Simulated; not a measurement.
TiC (rock salt), relaxed with PBE (plane waves, PAW): a = b = c = 4.3326 Å, α = β = γ = 90.00°.

```
Item                  Result
--------------------  ------
ΔH_f (eV/atom)         -0.83
B₀ by P(V) fit (GPa)     250
```

Q: The same phase is relaxed and computed with PBEsol in the same code. What are the cell and these values now?

A: a = b = c = 4.293 Å, α = β = γ = 90.00°.

ΔH_f (eV/atom): -0.91
B₀ by P(V) fit (GPa): 267

All cells were relaxed under the symmetry of their starts (and spin orders); stability against distortions was not tested throughout. Named crystals with no word on spin ran without spin polarisation.

Potentials: the earlier of the program's two PAW sets. The files were generated under PBE; for other functionals the program regenerates the frozen cores, and for LDA and PBEsol the local potential too.

The program is a plane-wave DFT code.

Formation energies count from the lowest solids of the elements computed at the same level, not from gases.
